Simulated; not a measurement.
Data:

TlI:
```xyz
2
Lattice="4.2454 0.0000 0.0000 0.0000 4.2454 0.0000 0.0000 0.0000 4.2454" Properties=species:S:1:pos:R:3 pbc="T T T"
Tl     0.0000     0.0000     0.0000
I      2.1227     2.1227     2.1227
```

This is the r²SCAN+D4-relaxed structure.

Task: All from DFT-r²SCAN+D4 with PAW potentials, unless another level is named. Predict the smallest direct gap on the standard path.

Result: 2.48 eV.

Task: What about the gap with spin–orbit coupling?

Result: 1.20 eV.

Task: Predict the weight of the valence-edge state by species (Voronoi cells).

Result: I 83 %, Tl 17 %.

Space group Pm-3m (CsCl type). The first step of the workflow began from a Materials Project structure, measured or hypothetical; the Crystallography Open Database files this formula in space group No. 221, but the cells were not matched. Its standing as an ambient phase is unchecked. Symmetry was held in the r²SCAN+D4 relaxation; whether a distortion lowers the energy is not shown. Scalar-relativistic: spin–orbit coupling is off unless named, which matters more the heavier the elements.

Potentials: the later of the program's two PAW sets.
